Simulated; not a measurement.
# Structure optimisation: lithium, A15

All numbers below come from DFT, PBEsol, plane waves (420 eV) with PAW, scalar-relativistic.

k-point mesh 5×5×5, Fermi-Dirac smearing 0.1 eV, no spin polarisation. Cell and atoms relax.

Starting structure:

```
Li
1.0
     5.57067    0.00000    0.00000
     0.00000    5.57067    0.00000
     0.00000    0.00000    5.57067
Li
8
Direct
  0.00000 0.00000 0.00000
  0.50000 0.50000 0.50000
  0.25000 0.00000 0.50000
  0.75000 0.00000 0.50000
  0.50000 0.25000 0.00000
  0.50000 0.75000 0.00000
  0.00000 0.50000 0.25000
  0.00000 0.50000 0.75000
```

Problem. What cell does the relaxation end in?

Solution. Pm-3n with a = 5.450 Å; 20.23 Å³ per atom against 21.61 at the start (-6.4 %).

Problem. How much energy does the relaxation gain?

Solution. 3.4 meV per atom.

Path of the relaxation (the plane waves are chosen anew near the end, which can shift the energy a little):

```
step  E − E(final) (meV/atom)  V (Å³/atom)  P (GPa)  max force (eV/Å)
   0                     3.36       21.609    -0.77             0.000
   1                     0.47       20.765    -0.31             0.000
   2                    -0.03       20.231     0.02             0.000
   3                     0.00       20.231     0.03             0.000
```

Cost: the PBEsol relaxation behind this (8 atoms in its input) took 2.4 s of wall time on 4 threads of Arm Neoverse V1, with a peak memory of 0.42 GiB. Command: `dft run input.yaml --threads 4 --pin off --max-ram 8192MiB --backend cpu --events-out ev --progress --plain --runs-dir out`. The host was shared, so the time is rough. The program was a development build.
